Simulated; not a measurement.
### Question
TiOs (CsCl type, Pm-3m) is relaxed with DFT-PBE with PAW potentials. What lattice parameters of the conventional cell result?

### Answer
a = 3.094 Å.

The workflow started from an entry of the Crystallography Open Database (COD). Whether it is the stable phase at ambient conditions was not checked. Symmetry was held in the PBE relaxation; whether a distortion lowers the energy is not shown. The run is not spin-polarised. Spin–orbit coupling is left out wherever it is not named.

Potentials: the later of the program's two PAW sets.
